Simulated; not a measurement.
The cell whose phonons are given is a generated cell of Be: the first start was made by placing the elements on the sites of a structure type, and the end was not matched to a known phase here, so it may be hypothetical. Known forms of Be include space group No. 194.

Phonons of a relaxed structure of Be by density-functional perturbation theory (low response-accuracy setting, no LO–TO term) at Γ and zone-boundary points with q components 0 or ½ of the primitive reciprocal vectors. Computed with r2SCAN (plane waves to 500 eV, PAW, scalar-relativistic). Γ-centred k-mesh 16×16×16, Fermi–Dirac smearing 0.05 eV. The values are rounded to 5 cm⁻¹; in metals and narrow-gap cells they move by 10 % and more with mesh and smearing.

```xyz
2
Lattice="0.0000 2.4650 2.4650 2.4650 0.0000 2.4650 2.4650 2.4650 0.0000" Properties=species:S:1:pos:R:3 pbc="T T T"
Be     3.6974     3.6974     3.6974
Be     2.4650     2.4650     2.4650
```

Space group Fd-3m (No. 227), diamond type.

```
q            wavenumbers (cm⁻¹; i marks imaginary)
-----------  -------------------------------------
Γ                                 0 (×3), 500 (×3)
L (½, 0, 0)         350i, 260i (×2), 455, 520 (×2)
X (½, ½, 0)          420i (×2), 140 (×2), 530 (×2)
```

It is dynamically unstable: imaginary modes at L (½, 0, 0) (350i cm⁻¹), X (½, ½, 0) (420i cm⁻¹).

Following the mode at X (½, ½, 0) (one member of a degenerate set): The pattern moves Be by 1.00 (largest amplitude of each element, relative to the largest of all) and lowers the symmetry to P2₁2₁2₁ (No. 19) in a cell of 4 atoms. On relaxation it does not go back: it reaches P6₃/mmc (No. 194), hcp (Mg type), 1.72 eV/atom below the parent; volume -47.2 %.

```cif
data_Be2
_chemical_formula_sum 'Be2'
_space_group_name_H-M_alt 'P63/mmc'
_space_group_IT_number 194
_space_group_name_Hall '-P 6c 2c'
_cell_length_a 2.26310
_cell_length_b 2.26310
_cell_length_c 3.56298
_cell_angle_alpha 90.000
_cell_angle_beta 90.000
_cell_angle_gamma 120.000
loop_
_atom_site_label
_atom_site_type_symbol
_atom_site_symmetry_multiplicity
_atom_site_Wyckoff_symbol
_atom_site_fract_x
_atom_site_fract_y
_atom_site_fract_z
_atom_site_occupancy
Be1 Be 2 d 0.66667 0.33333 0.25000 1
```

Following the mode at L (½, 0, 0): The pattern moves Be by 1.00 (largest amplitude of each element, relative to the largest of all) and lowers the symmetry to R-3m (No. 166) in a cell of 4 atoms. On relaxation it does not go back: it reaches Im-3m (No. 229), bcc (W type), 1.62 eV/atom below the parent; volume -47.9 %.

```cif
data_Be2
_chemical_formula_sum 'Be2'
_space_group_name_H-M_alt 'Im-3m'
_space_group_IT_number 229
_space_group_name_Hall '-I 4 2 3'
_cell_length_a 2.49961
_cell_length_b 2.49961
_cell_length_c 2.49961
_cell_angle_alpha 90.000
_cell_angle_beta 90.000
_cell_angle_gamma 90.000
loop_
_atom_site_label
_atom_site_type_symbol
_atom_site_symmetry_multiplicity
_atom_site_Wyckoff_symbol
_atom_site_fract_x
_atom_site_fract_y
_atom_site_fract_z
_atom_site_occupancy
Be1 Be 2 a 0.00000 0.00000 0.00000 1
```
(The calculation used a cell of 1 atom; values per cell refer to that cell.)

No spin polarisation in the result.
